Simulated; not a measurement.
Starting cell, HfSiO$_{4}$ (zircon type, space group I4_1/amd):

```
CELL_PARAMETERS angstrom
     -3.32272     3.32272     3.00709
      3.32272    -3.32272     3.00709
      3.32272     3.32272    -3.00709
ATOMIC_POSITIONS crystal
  O  0.13473 0.31893 0.81580
  O  0.61527 0.93107 0.68420
  O  0.24687 0.93107 0.31580
  O  0.50313 0.31893 0.18420
  O  0.68107 0.86527 0.18420
  O  0.06893 0.75313 0.68420
  O  0.06893 0.38473 0.31580
  O  0.68107 0.49687 0.81580
  Si 0.50000 0.50000 0.00000
  Si 0.25000 0.75000 0.50000
  Hf 0.75000 0.25000 0.50000
  Hf 0.00000 0.00000 0.00000
```

A phonon eigenvector at Γ is frozen into this cell: atom i moves by Q times the vector below, so Q is the largest atomic displacement, in Å. The cell is held. It is one choice among 2 degenerate patterns.

```tsv
atom	x	y	z
O1	0.000	0.764	0.645
O2	0.000	-0.764	-0.645
O3	0.000	-0.764	0.645
O4	0.000	0.764	-0.645
O5	0.000	0.003	0.000
O6	0.000	-0.003	0.000
O7	0.000	-0.003	0.000
O8	0.000	0.003	0.000
Si9	0.000	-0.756	0.000
Si10	0.000	0.756	0.000
Hf11	0.000	0.017	0.000
Hf12	0.000	-0.017	0.000
```

Computed with PBE (plane waves to 420 eV, PAW, scalar-relativistic). k mesh 6×6×6 (Γ-centred), Fermi-Dirac smearing 0.05 eV. The energy includes the smearing's −TS. HfSiO4 is run without spin polarisation. HfSiO4 was relaxed with its symmetry unable to fall. Relaxed HfSiO4 has the space group of a phase filed in the COD or a table of measured cells, and wasn't matched to it further. Spin-orbit coupling is left out, though Hf is heavy. ΔE is measured from the undisplaced structure.

```
Q (Å)   ΔE (meV/cell)
------  -------------
-0.180           5424
-0.150       withheld
-0.120           2187
-0.090           1187
-0.060            514
-0.030            127
0.000               0
0.030             127
0.060             514
0.090            1187
0.120            2187
0.150        withheld
0.180            5424
```

Question: Fit an even polynomial form (powers 2, 4) to the given rows and predict ΔE at Q = -0.150.

Answer: Least squares on the 11 given rows: ΔE = (139500)·Q² + (860500)·Q⁴, in meV/cell with Q in Å; root-mean-square residual 0.6 meV/cell. At -0.150 the fit gives 3574 meV/cell; the calculation gives 3572 meV/cell, so the interpolation is off by 2 (+0.1 %). The quadratic term alone would give 3139 meV/cell.

(For displaced atoms, the force is minus the slope of the energy, and its curvature is a force constant, which sets phonon frequencies.)
